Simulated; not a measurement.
Mo2CO2:
```xyz
5
Lattice="3.0937 0.0000 0.0000 -1.5469 2.6792 0.0000 0.0000 0.0000 35.0000" Properties=species:S:1:pos:R:3 pbc="T T F"
O      0.0000     1.7861    15.2662
Mo     1.5469     0.8931    16.3835
C      0.0000     0.0000    17.5000
Mo     0.0000     1.7861    18.6165
O      1.5469     0.8931    19.7338
```
Free-standing layer in the xy plane with vacuum along z and no interaction between images.

Relaxed with PBE.

Question: Tabulate the total density of states from the unnamed program at the PBE level (PAW).

Answer: States/eV per cell of 5 atoms, means over 0.25 eV bins, energy of the bin centre from the Fermi level.

```
E (eV)  total
------  -----
-7.85    0.85
-7.60    1.39
-7.35    1.70
-7.10    2.74
-6.85    2.31
-6.60    2.55
-6.35    6.52
-6.10    3.11
-5.85    6.83
-5.60    3.53
-5.35    3.20
-5.10    3.97
-4.85    3.79
-4.60    4.48
-4.35    5.60
-4.10    3.73
-3.85    3.38
-3.60    3.05
-3.35    2.08
-3.10    1.85
-2.85    3.32
-2.60    0.81
-2.35    0.86
-2.10    1.75
-1.85    2.92
-1.60    1.90
-1.35    1.32
-1.10    1.17
-0.85    1.28
-0.60    1.71
-0.35    2.46
-0.10    2.03
0.15     2.29
0.40     3.68
0.65     4.14
0.90     1.53
1.15     2.34
1.40     8.04
1.65     4.51
1.90     5.10
2.15     4.21
2.40     1.43
2.65     2.07
2.90     1.14
3.15     0.73
3.40     0.59
3.65     0.51
3.90     0.44
4.15     0.40
4.40     0.55
4.65     0.96
```

Space group P-3m1 (M2XT2 MXene (fcc sites)-type). The layer was typed in or built on a layer type; whether it exists free-standing was not checked. The PBE relaxation kept the symmetry of its start; whether a distortion lowers the energy is not shown. The run is not spin-polarised. No Hubbard U is applied. Spin–orbit coupling is left out wherever it is not named.

Potentials: the later of the program's two PAW sets.
